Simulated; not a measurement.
Strain response of NbZn3

Theory: DFT PBEsol, scalar-relativistic, plane waves, PAW. Settings: 420 eV cutoff, 14×14×14 k-mesh, Gaussian smearing of 0.10 eV, no spin polarisation.

Reference structure (relaxed):

```
Nb Zn
1.0
     3.87790    0.00000    0.00000
     0.00000    3.87790    0.00000
     0.00000    0.00000    3.87790
Nb Zn
1 3
Cartesian
  0.0000 0.0000 0.0000
  0.0000 1.9390 1.9390
  1.9390 0.0000 1.9390
  1.9390 1.9390 0.0000
```

Deformation: biaxial strain in the a-b plane, with the length and tilt of c and the atoms relaxed, all within the symmetry that the strain leaves. Energies are extrapolated to zero smearing. Stress is positive in compression, on the Cartesian axes of the cell above.

```
strain (%)  ΔE (meV/atom) a (Å) b (Å) c (Å)  σxx (GPa)  σyy (GPa)  σzz (GPa)
      -6.0           94.2  3.645  3.645  4.081      19.64      19.64       0.01
      -4.0           38.4  3.723  3.723  4.015      11.59      11.59       0.00
      -2.0            8.8  3.800  3.800  3.948       5.06       5.06       0.00
      +0.0            0.0  3.878  3.878  3.878      -0.02      -0.02      -0.02
      +2.0              ?  3.955  3.955      ?          ?          ?          ?
      +4.0           28.9  4.033  4.033  3.734      -7.29      -7.29       0.00
      +6.0              ?  4.111  4.111      ?          ?          ?          ?
```

Problem. Fill in the row at +2.0 %.

Solution. ΔE 7.8 meV/atom; c 3.808 Å; σxx -4.16 GPa; σyy -4.16 GPa; σzz 0.00 GPa.

Problem. Fill in the row at +6.0 %.

Solution. ΔE 59.9 meV/atom; c 3.656 Å; σxx -9.57 GPa; σyy -9.57 GPa; σzz -0.01 GPa.

Wall time of the runs with 4 atoms in the input, where recorded: PBEsol single point, 14 s on one thread of Arm Neoverse V2; PBEsol cell relaxation (6 runs), 2 to 3.4 min each on one thread of Arm Neoverse V1. Launch command: `dft run input.yaml --threads 1 --pin off --max-ram 2560MiB --backend cpu --events-out ev --progress --plain --runs-dir out`. This isn't a like-for-like benchmark. The hosts were shared with other jobs. The program was a development build.
